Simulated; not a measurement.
CaCd₂P₂:
```yaml
crystal:
  lattice:
    - [4.24693, 0.00000, 0.00000]
    - [-2.12347, 3.67795, 0.00000]
    - [0.00000, 0.00000, 6.92755]
  atoms:
    - { symbol: Ca, position: [0.00000, 0.00000, 0.00000] }
    - { symbol: Cd, position: [0.33333, 0.66667, 0.63828] }
    - { symbol: Cd, position: [0.66667, 0.33333, 0.36172] }
    - { symbol: P, position: [0.66667, 0.33333, 0.76125] }
    - { symbol: P, position: [0.33333, 0.66667, 0.23875] }
```

Tensor components refer to the Cartesian frame of this cell.

Task: Give the high-frequency dielectric tensor and the Born effective charge tensors of the independent atoms from DFPT, the unnamed program at the PBEsol level (PAW).

Result: 
ε∞:
```
12.1  0.00  0.00
0.00  12.1  0.00
0.00  0.00  11.7
```
Z* of atom 1 (Ca), rows: field, columns: displacement, in e:
```
2.54  0.00  0.00
0.00  2.54  0.00
0.00  0.00  3.14
```
Z* of atom 2 (Cd), rows: field, columns: displacement, in e:
```
2.01  0.00  0.00
0.00  2.01  0.00
0.00  0.00  1.75
```
Z* of atom 4 (P), rows: field, columns: displacement, in e:
```
-3.28   0.00   0.00
 0.00  -3.28   0.00
 0.00   0.00  -3.32
```

Static charges for comparison (Bader): Ca1 +1.39, Cd2 +0.44, P4 -1.14 e. Born charges measure polarisation by displacement and can exceed these by far.

Space group P-3m1. The first step of the workflow began from a Materials Project structure, measured or hypothetical; the Crystallography Open Database files this formula in space group No. 164, but the cells were not matched. Its standing as an ambient phase is unchecked. Symmetry was held in the PBEsol relaxation; whether a distortion lowers the energy is not shown. Scalar-relativistic: spin–orbit coupling is off unless named, which matters more the heavier the elements.

Potentials: the later of the program's two PAW sets.
